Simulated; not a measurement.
**Energy ranking of K₂HfSe₃ structures**

All numbers below come from DFT PBE, scalar-relativistic, plane waves, PAW. All cells share a 420 eV cutoff and Γ-centred k meshes spaced at most about 0.3 Å⁻¹ (about 0.25 or finer for metals, 2π included). No spin polarisation.

The zero of energy is the elements' standard structures at the same level; no fitted shifts are applied.

Temperature and zero-point effects are left out. Only the structures computed here compete, so a lower one can exist. For metals, differences of a few meV/atom aren't resolved. Spin–orbit coupling, which can matter for Hf, is left out. The reference form of Se is held partly by dispersion forces, which this level lacks.

Invented guesses were relaxed alike, and ends that match in structure were merged. ΔE counts from the first row. Coordination counts Se atoms around Hf and K (those within 1.25 times the shortest such distance or 1.15 times the sum of covalent radii; a plus sign parts nearer from farther groups; the shortest distance is added where it is long for a bond; a slash parts the counts of unlike sites). The ends were matched against large subsets of the Crystallography Open Database and the Materials Project, so a missing match doesn't prove that a structure is unreported.

```tsv
#	reached from	type and space group	atoms	Å³/atom	coordination	ΔE (meV/atom)	gap on mesh (eV)	in databases
1	Eu2H3Cl type (P-3m1)	P-3m1 (No. 164)	6	24.0	K 5+3, Hf 8	0	0.00	no match
2	random cell	P4/mmm (No. 123)	6	29.2	K 4/12 from 4.0 Å, Hf 6	4	0.07	no match
3	Zr2CuSb3 type (P-4m2)	P-4m2 (No. 115)	6	26.2	K 4+1, Hf 8	96	0.00	no match
4	TmB2Rh3 type (P6/mmm)	P6/mmm (No. 191)	6	29.4	K 6, Hf 12 from 4.1 Å	1257	0.00	no match
5	random cell	P4/mmm (No. 123)	6	38.2	K 2/4, Hf 8 from 4.3 Å	1439	0.00	no match
```

The first two are tied within the noise. The first: Space group P-3m1 (No. 164), trigonal, a = 5.196 Å, c = 6.163 Å. K has 5 Se at 2.99–3.17 Å, 3 K at 3.24 Å, 3 Se at 3.58 Å and 3 Hf at 3.89 Å; Hf is surrounded by 8 Se at 3.04–3.08 Å and 6 K at 3.89 Å; around Se on a site of symmetry 3m lie 2 K at 2.99–3.17 Å, 3 Hf at 3.04 Å, 3 Se at 3.18 Å, 3 K at 3.58 Å and 3 Se at 3.94 Å; Se on a site of symmetry -3m has 6 K at 3.06 Å, 2 Hf at 3.08 Å and 6 Se at 3.94 Å. Its energy over the elements is −0.81 eV/atom. Whether it is stable depends on the other phases of the system, which aren't compared here. An observed structure of this formula, if there is one, may be missing.

```
CELL_PARAMETERS angstrom
5.19582 0.00000 0.00000
-2.59791 4.49972 0.00000
0.00000 0.00000 6.16285
ATOMIC_POSITIONS crystal
K 0.66667 0.33333 0.59863
K 0.33333 0.66667 0.40137
Hf 0.00000 0.00000 0.00000
Se 0.66667 0.33333 0.08445
Se 0.33333 0.66667 0.91555
Se 0.00000 0.00000 0.50000
```

The second: Space group P4/mmm (No. 123), tetragonal, a = 5.610 Å, c = 5.571 Å. Around K on its first site lie 2 K at 2.79 Å, 4 Se at 2.80 Å and 4 Hf at 3.97 Å; K on its second site has 2 K at 2.79 Å and 12 Se at 3.95–3.97 Å; around Hf lie 6 Se at 2.79–2.80 Å and 4 K at 3.97 Å; Se on a site of symmetry mmm has 2 Hf at 2.80 Å and 2 K at 2.80 Å; 1 more site not described. Counting Se atoms around Hf and K, the first has K 5+3, Hf 8 and the second has K 4/12 from 4.0 Å, Hf 6. Cells relaxed within their symmetry can be saddle points.
